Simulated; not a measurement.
Formation energies at 0 K from PBEsol (plane waves, PAW), against the elements in the same set-up, with no fitted corrections:

| phase | ΔH_f (eV/atom) |
|---|---|
| CoSi2, fluorite or antifluorite type | -0.578 |
| Co2Si, Pnma (Co on 4c, Co on 4c, Si on 4c) | -0.536 |

### Question
Is CoSi, P2_13 (Co on 4a, Si on 4a) stable against these phases and the elements? Estimate its formation energy too.

### Answer
Its ΔH_f is -0.728 eV/atom. The lowest competing mixture is 0.50 Co2Si + 0.50 CoSi2 (fractions of atoms) at -0.557 eV/atom, so it lies 171 meV/atom below it and is stable within this set. The full set behind this holds at least three quarters of the ordered compounds of these elements in the selection from the Crystallography Open Database that was checked; others could change the result.

Spin orders computed, not proven ground states: Co2Si, Pnma (Co on 4c, Co on 4c, Si on 4c) ferromagnetic. All cells were relaxed under the symmetry of their starts (and spin orders); stability against distortions was not tested throughout. Named crystals with no word on spin ran without spin polarisation.

Potentials: the earlier of the program's two PAW sets. The files were generated under PBE; for other functionals the program regenerates the frozen cores, and for LDA and PBEsol the local potential too.

Formation energies count from the lowest solids of the elements computed at the same level, not from gases.
